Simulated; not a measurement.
Formation energy of ThSi₂ (AlB2-type structure)

The computed numbers are results of PBEsol, scalar-relativistic (no spin polarisation) in a plane-wave PAW code at 420 eV, Γ-centred 10×10×8 mesh, 0.05 eV Gaussian smearing. The datasets are the program's generated set soft_2.

The start was a prototype's sites filled with these elements; the Crystallography Open Database holds the compound in this structure.

Symmetry: P6/mmm, No. 191, hexagonal system. Conventional cell: a = 4.091 Å, b = 4.091 Å, c = 4.119 Å, α = 90.00°, β = 90.00°, γ = 120.00°. Around Th (site symmetry 6/mmm) lie 12 Si at 3.13 Å. Si (site symmetry -6m2) is surrounded by 3 Si at 2.36 Å. (Shells end 15 % past the nearest neighbour.)

The elements were computed in their standard states with the same datasets, cutoff and functional (metals past bismuth relaxed, though not below 94.5 % of their measured volumes, the rest of the way estimated from pressure and bulk modulus). Total energies depend on the potentials used, so only differences within one code and one set of settings carry meaning.

Energy of the relaxed cell (3 atoms, smearing extrapolated to zero): -14301.155 eV. Elements, in eV/atom: Th -13056.138, Si -621.493.

Task: What is the formation energy?

Result: [-14301.155 − (1 × -13056.138 + 2 × -621.493)] / 3 = -0.68 eV/atom, or -65 kJ per mole of atoms.

The value is for 0 K, without zero-point energy. A negative value shows stability against the elements alone, not against other compounds or structures.

No spin–orbit coupling, a notable omission for heavy elements.

The PBEsol single point behind this (3 atoms in its input) took 8.1 s of wall time on 4 threads (processor not recorded). The program was a development build.
